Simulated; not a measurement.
According to PBEsol in a plane-wave PAW code, InP in the hexagonal phase (P6_3mc; In on 2b, P on 2b, In on 2a, P on 2a) relaxes to a = 4.153 Å, c = 13.597 Å. In on 2b has 4 nearest neighbours from 2.55 Å (tetrahedral); P on 2b has 4 nearest neighbours from 2.54 Å (tetrahedral); In on 2a has 4 nearest neighbours from 2.54 Å (tetrahedral); P on 2a has 4 nearest neighbours from 2.54 Å (tetrahedral). Against the elements it lies at -0.21 eV/atom, with no fitted shifts.

The Kohn–Sham gap is 0.60 eV (direct). The valence maximum lies at Γ and the conduction minimum at Γ. The screened hybrid HSE06 puts the gap at 1.48 eV. Gap from PBEsol with spin–orbit coupling: 0.57 eV. The electron mass is 0.049 mₑ (isotropic).

The bulk modulus is 66.6 GPa. The relaxed-ion elastic constants in GPa are C11 = 113, C12 = 49.0, C13 = 37.3, C33 = 127, C44 = 27.2. The elastic constants imply a Debye temperature near 293 K. Perturbation theory gives ε∞ = 11.2 (xx = yy), 11.2 (zz). Born charges are In +2.47 to +2.48, P -2.48 to -2.47 e.

The start of the workflow was typed in or built on a structure type; the Crystallography Open Database copy checked does not list it. It is not the phase usual at ambient conditions (space group No. 216). Symmetry was held in the PBEsol relaxation; its stability against distortions is not shown here. The references are the lowest solids computed at this level, not always the standard phases. Scalar-relativistic: spin–orbit coupling is off unless named, which matters more the heavier the elements.

Potentials: the earlier of the program's two PAW sets. The files were generated under PBE; for other functionals the program regenerates the frozen cores, and for LDA and PBEsol the local potential too.
